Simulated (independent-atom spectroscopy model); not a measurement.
Model calculation of the angle-resolved photoelectron peak ratio of a uniform film on a substrate, with effective attenuation lengths from TPP-2M inelastic mean free paths (nominal band gaps) corrected for elastic scattering by the single-scattering albedo, Dirac-Hartree-Slater cross sections, magic-angle geometry in the dipole approximation. Angles are from the surface normal. Film Au (17.27 g/cm³) on GaN (6.15 g/cm³), photon energy 5414.7 eV, peaks Au 3d5/2 (film) and Ga 2s (substrate).

Attenuation lengths: 2.59 nm for the film peak in the film, 3.23 nm for the substrate peak in the film and 5.36 nm in the substrate.

**Question.** The model is R = R∞·[1 − exp(−d/(L_f cos θ))]/exp(−d/(L_s cos θ)), with L_f and L_s the lengths of the film and substrate peaks in the film, and R∞ = 3.434 the ratio of the two bulk signals. How thick is the film?

| emission angle (°) | film/substrate ratio |
| --- | --- |
| 0 | 6.25 |
| 10 | 6.40 |
| 20 | 6.87 |
| 30 | 7.79 |
| 40 | 9.50 |
| 45 | 10.9 |
| 50 | 12.9 |
| 55 | 16.0 |

**Answer.** d = 3.1 nm. At normal emission 1 − exp(−d/L_f) = 0.697 and exp(−d/L_s) = 0.383, which gives R ≈ 6.25.
